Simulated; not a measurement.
AlN:
Space group P6₃mc (No. 186); a = 3.1066 Å, b = 3.1066 Å, c = 4.9786 Å, α = 90.00°, β = 90.00°, γ = 120.00°

```json
[
 {"atom": "Al", "site": "2b", "symmetry": "3m.", "x": "0.6667", "y": "0.3333", "z": "0.0034"},
 {"atom": "N", "site": "2b", "symmetry": "3m.", "x": "0.3333", "y": "0.6667", "z": "0.1218"}
]
```

Relaxed with r²SCAN. The unnamed program at the r²SCAN level (PAW) gives a gap of 4.88 eV.

Problem. What gap does HSE06 give on the same cell (PAW)?

Solution. 5.60 eV, 0.72 eV more. The hybrid was solved on a coarser mesh and at special points; the gap given is the minimum over both.

```csv
k,v1 r²SCAN,c1 r²SCAN,v1 HSE06,c1 HSE06
Γ,0.00,4.88,0.00,5.60
A,-0.56,7.23,?,?
K,-2.41,5.70,?,?
H,-0.81,8.15,-0.87,8.90
M,-0.71,6.45,?,?
L,-1.39,6.00,?,?
```

Problem. Top valence (v1) and lowest conduction level (c1) in eV from each method's valence maximum (which need not be a listed point): supply the withheld HSE06 values.

Solution. 
- M, v1 HSE06: -0.76
- M, c1 HSE06: 7.15
- A, v1 HSE06: -0.60
- A, c1 HSE06: 7.99
- L, v1 HSE06: -1.48
- L, c1 HSE06: 6.67
- K, v1 HSE06: -2.57
- K, c1 HSE06: 6.34

Cost on shared cores: the r²SCAN run (SCF on a 10×10×6 mesh, then bands and DOS) roughly 30 core-seconds, the HSE06 run (SCF on 8×8×4, then a few points) around 90 core-seconds (rough); the tasks are unlike.

Space group P6_3mc (wurtzite). Symmetry was held in the r²SCAN relaxation.

Potentials: the later of the program's two PAW sets. The files were generated under PBE; for other functionals the program regenerates the frozen cores, and for LDA and PBEsol the local potential too.
